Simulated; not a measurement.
**Ra₂Ge (antifluorite structure)**

Method: PBE, scalar-relativistic; no spin polarisation; PAW, 600 eV, Γ-centred 8×8×8 mesh, 0.05 eV Gaussian smearing; PAW files: the program's generated set soft_2.

```
CELL_PARAMETERS angstrom
0.00000 4.13656 4.13656
4.13656 0.00000 4.13656
4.13656 4.13656 0.00000
ATOMIC_POSITIONS crystal
Ra 0.25000 0.25000 0.25000
Ra 0.75000 0.75000 0.75000
Ge 0.00000 0.00000 0.00000
```

The start was a prototype's sites filled with these elements, not a measured cell.

Cell and atoms are those of this level's equilibrium.

The cell has space group Fm-3m (read at 0.01 Å). In it the stress is 0.00, 0.00, 0.00, 0.00, 0.00, 0.00 GPa and the largest force component 0.000 eV/Å. Each change below starts from this cell, without further relaxation. Stress is in GPa, positive in compression, in the order xx, yy, zz, yz, xz, xy; energies are counted from the cell above and are free energies with the smearing's entropy, which match forces and stress in a metal.

**Question.** What happens when atom 2 (Ra) is moved by 0.12 Å along y?

**Answer.** The energy changes by 14.5 meV per cell, and the force on it along the shift is -0.243 eV/Å (−F/u = 2.02 eV/Å²). Stress: 0.01, 0.06, 0.01, 0.00, 0.19, 0.00.
```
atom  Fx (eV/Å)      Fy     Fz
 Ra1      0.000   0.123  0.000
 Ra2      0.000  -0.243  0.000
 Ge3      0.000   0.120  0.000
```
In a harmonic crystal the energy would rise by −½F·u = ½ × 2.02 × 0.12² eV = 14.6 meV, which matches.

**Question.** What happens when atom 3 (Ge) is moved by 0.02 Å along z?

**Answer.** The energy changes by 0.4 meV per cell, and the force on it along the shift is -0.0399 eV/Å (−F/u = 1.99 eV/Å²). Stress: 0.00, 0.00, 0.00, 0.00, 0.00, 0.00.
| atom | Fx (eV/Å) | Fy | Fz |
| --- | --- | --- | --- |
| Ra1 | 0.000 | 0.000 | 0.020 |
| Ra2 | 0.000 | 0.000 | 0.020 |
| Ge3 | 0.000 | 0.000 | -0.040 |

**Question.** A single strain component, atoms carried along, gave the stress -0.09, -0.85, -0.09, 0.00, 0.00, 0.00. Which component, and about how large?

**Answer.** An engineering strain of 2 % in yy; the energy changes by 7.6 meV per cell.

**Question.** What stress follows from an engineering strain of -1 % in xy, atoms carried along?

**Answer.** 0.00, 0.00, 0.00, 0.00, 0.00, 0.08 GPa; the energy changes by 0.3 meV per cell.
```
atom  Fx (eV/Å)     Fy      Fz
 Ra1      0.000  0.000   0.014
 Ra2      0.000  0.000  -0.014
 Ge3      0.000  0.000   0.000
```
The change of the stress over the strain gives a clamped-atom stiffness of about 7.7 GPa for this component.

**Question.** All atoms and the cell are disturbed at random:
```
CELL_PARAMETERS angstrom
0.03297 4.16095 4.11492
4.15398 -0.00922 4.15710
4.08861 4.13777 0.05615
ATOMIC_POSITIONS crystal
Ra 0.25958 0.22832 0.27202
Ra 0.75672 0.76019 0.73141
Ge 0.98370 0.01149 0.99657
```
Give the energy change, the stress and the forces.

**Answer.** 68.7 meV per cell; stress 0.52, 0.13, 0.56, -0.11, -0.55, 0.26 GPa.
| atom | Fx (eV/Å) | Fy | Fz |
| --- | --- | --- | --- |
| Ra1 | -0.045 | -0.440 | 0.159 |
| Ra2 | 0.126 | 0.191 | -0.237 |
| Ge3 | -0.081 | 0.249 | 0.077 |

**Question.** All atoms and the cell are disturbed at random:
```xyz
3
Lattice="-0.0897 4.1341 4.1365 4.1455 -0.0758 4.1226 4.0739 4.0486 -0.0042" Properties=species:S:1:pos:R:3 pbc="T T T"
Ra    1.9937    2.0784    2.0363
Ra    6.0946    6.1503    6.2363
Ge    0.0414   -0.1217   -0.0176
```
Give the energy change, the stress and the forces.

**Answer.** 48.6 meV per cell; stress 0.10, 0.16, 0.33, 0.09, 0.08, 0.35 GPa.
```tsv
atom	Fx (eV/Å)	Fy	Fz
Ra1	0.088	-0.140	0.110
Ra2	-0.047	-0.213	-0.180
Ge3	-0.042	0.352	0.070
```

These numbers lack spin–orbit coupling.

Cost: 7 timed runs behind this (PBE single point; inputs of 3 atoms) took 26 s to 1.8 min of wall time each (median 38 s), on 2 threads of AMD EPYC 7R43 (Zen 3). Launch command: `dft run input.yaml --threads 2 --pin off --max-ram 3072MiB --backend cpu --events-out ev --progress --plain --runs-dir out`. The hosts were shared, so the times are rough. The program was a development build.
